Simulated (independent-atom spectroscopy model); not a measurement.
Calculated: angle-resolved photoelectron peak ratio of a uniform film on a substrate, with effective attenuation lengths from TPP-2M inelastic mean free paths (nominal band gaps) corrected for elastic scattering by the single-scattering albedo, Dirac-Hartree-Slater cross sections, magic-angle geometry in the dipole approximation. Angles are from the surface normal. Film ZrO₂ (5.32 g/cm³) on Si (2.33 g/cm³), photon energy 9251.7 eV, peaks Zr 2s (film) and Si 1s (substrate).

Attenuation lengths: 8.78 nm for the film peak in the film, 9.57 nm for the substrate peak in the film and 12.1 nm in the substrate.

Task: The model is R = R∞·[1 − exp(−d/(L_f cos θ))]/exp(−d/(L_s cos θ)), with L_f and L_s the lengths of the film and substrate peaks in the film, and R∞ = 0.9421 the ratio of the two bulk signals. How thick is the film?

```
emission angle (°)  film/substrate ratio
                 0                 0.539
                10                 0.549
                20                 0.582
                30                 0.644
                40                 0.752
                45                 0.834
                50                 0.947
                55                  1.11
```

Result: d = 4.1 nm. At normal emission 1 − exp(−d/L_f) = 0.373 and exp(−d/L_s) = 0.652, which gives R ≈ 0.539.
